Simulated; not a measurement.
InSe in space group P6_3/mmc (No. 194; In on 4f, Se on 4f) under volume change, DFT-PBE+D3(BJ) with PAW potentials, shape and atoms relaxed at each volume.

| V (Å³/atom) | E − E(relaxed) (meV/atom) | P (GPa) | gap on the k-mesh (eV) |
|---|---|---|---|
| 26.852 | 25.3 | 3.46 | 0.64 |
| 27.737 | 10.3 | 2.03 | 0.50 |
| 28.622 | 2.3 | 0.89 | 0.41 |
| 29.507 | 0.0 | 0.00 | 0.37 |
| 30.393 | 1.9 | -0.65 | 0.37 |
| 31.278 | 6.7 | -1.08 | 0.42 |
| 32.163 | 13.2 | -1.28 | 0.54 |

Q: What does a third-order Birch–Murnaghan fit give for V₀, B₀ and B′?

A: V₀ = 29.52 Å³/atom, B₀ = 24.0 GPa, B′ = 9.6.

The cell was relaxed with PBE+D3(BJ) under the symmetry of its start. Scalar-relativistic: spin–orbit coupling is off unless named, which matters more the heavier the elements.

Potentials: the later of the program's two PAW sets.
